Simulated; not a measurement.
This cell of SnS₂ (CdI2 type) is off equilibrium:

```
SnS2
1.0
    7.33890     0.00000     0.00000
   -1.83473     3.17784     0.00000
    0.00000     0.00000     5.80763
Sn S
2 4
Direct
  0.00000   0.00000   0.02686
  0.50000   0.00000   0.00000
  0.16667   0.66667   0.25455
  0.66667   0.66667   0.25455
  0.33333   0.33333   0.74545
  0.83333   0.33333   0.74545
```

Calculation: PBE-D3(BJ) (plane waves to 420 eV, PAW, scalar-relativistic). k mesh 4×8×5 (Γ-centred), Fermi-Dirac smearing 0.05 eV. Energies are smeared free energies. Compression counts positive. SnS2 was relaxed with its symmetry unable to fall. The PAW data are the program's earlier set.

Problem. What forces act on the atoms (eV/Å, Cartesian)?

Solution. 
```
atom      Fx      Fy      Fz
----  ------  ------  ------
Sn1   -0.254  -0.146  -1.860
Sn2    0.253   0.146  -0.769
S3     0.320   0.185   0.858
S4    -0.311  -0.180   0.554
S5    -0.193  -0.112   0.490
S6     0.185   0.107   0.726
```

Problem. What is the stress tensor (GPa)?

Solution. 
```
   0.55     0.00    -0.01
   0.00     0.55    -0.01
  -0.01    -0.01    -0.06
```
The pressure, a third of the trace, is 0.35 GPa.

Problem. In it atom 1 sits (0.000, 0.000, 0.156) Å away from its relaxed site. What is its energy relative to the relaxed cell?

Solution. 146 meV/cell.

(A displaced cell: forces are minus the slopes of the energy, force constants its curvatures, and phonons follow from these.)
